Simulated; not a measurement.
In₃Sb under strains and displacements

The calculation used DFT PBE, scalar-relativistic, plane waves, PAW.

Settings: cutoff 420 eV, Γ-centred mesh 8×8×8 on the computed 4-atom cell, Gaussian smearing of 0.10 eV; no spin polarisation.

Reference cell:

```xyz
4
Lattice="4.8370 0.0000 0.0000 0.0000 4.8370 0.0000 0.0000 0.0000 4.8370" Properties=species:S:1:pos:R:3 pbc="T T T"
In    2.4185    2.4185    0.0000
In    2.4185    0.0000    2.4185
In    0.0000    2.4185    2.4185
Sb    0.0000    0.0000    0.0000
```

Each variant moves atoms of this cell by the vectors given, if any (Å), and then applies a symmetric strain (tensor components, Cartesian axes). The reference cell isn't relaxed at this level. Energies are per atom at zero smearing, counted from the lowest variant. Pressure is positive in compression.

1. strain (xx yy zz yz xz xy, %) 0.66 0.66 -8.34 0.00 0.00 0.00; moves: In1 (0.000, 0.000, -0.041); In2 (0.000, 0.000, 0.029); In3 (0.000, 0.000, 0.029); Sb4 (0.000, 0.000, -0.017)
2. strain (xx yy zz yz xz xy, %) 1.83 1.74 0.40 -1.71 -3.00 -2.19; moves: In1 (0.027, 0.018, 0.046); In2 (-0.028, 0.024, -0.018); In3 (-0.002, -0.128, 0.060); Sb4 (0.003, 0.086, -0.088)
3. strain (xx yy zz yz xz xy, %) 1.03 4.03 4.03 0.00 0.00 0.00; moves: In1 (0.017, 0.000, 0.000); In2 (0.017, 0.000, 0.000); In3 (-0.098, 0.000, 0.000); Sb4 (0.065, 0.000, 0.000)
4. no strain; moves: In2 (-0.056, -0.064, 0.029)
5. no strain; moves: In1 (0.025, 0.191, 0.116)
6. no strain; moves: In1 (0.150, 0.000, 0.000)
7. strain (xx yy zz yz xz xy, %) 0.09 -1.11 0.09 1.00 -0.14 -1.00; moves: In1 (-0.005, -0.048, -0.020); In2 (-0.022, 0.088, 0.022); In3 (0.020, -0.048, 0.005); Sb4 (0.008, 0.008, -0.008)
8. strain (xx yy zz yz xz xy, %) -1.75 1.16 1.16 4.00 0.00 0.00; moves: In1 (-0.006, 0.000, 0.000); In2 (-0.006, 0.000, 0.000); In3 (0.147, 0.000, 0.000); Sb4 (-0.135, 0.000, 0.000)
9. strain (xx yy zz yz xz xy, %) 1.74 -0.08 0.55 0.94 0.00 0.00

| variant | ΔE (meV/atom) | P (GPa) | largest force (eV/Å) | space group |
| --- | --- | --- | --- | --- |
| 1 | 12.9 | 3.02 | 0.19 | P4mm |
| 2 | 9.4 | -1.04 | 0.18 | P1 |
| 3 | 25.2 | -2.75 | 0.12 | P4mm |
| 4 | 0.0 | -0.17 | 0.12 | P1 |
| 5 | 6.9 | 0.05 | 0.31 | P1 |
| 6 | 2.1 | -0.08 | 0.19 | Pmm2 |
| 7 | 3.9 | 0.31 | 0.25 | Cm |
| 8 | 1.1 | -0.17 | 0.12 | Cmm2 |
| 9 | 0.1 | -0.94 | 0.00 | P2/m |

Time and hardware: 9 timed runs behind this (PBE single point; inputs of 4 atoms) took 26 to 83 s of wall time each (median 37 s), on one thread (processor not recorded). The program was a development build.
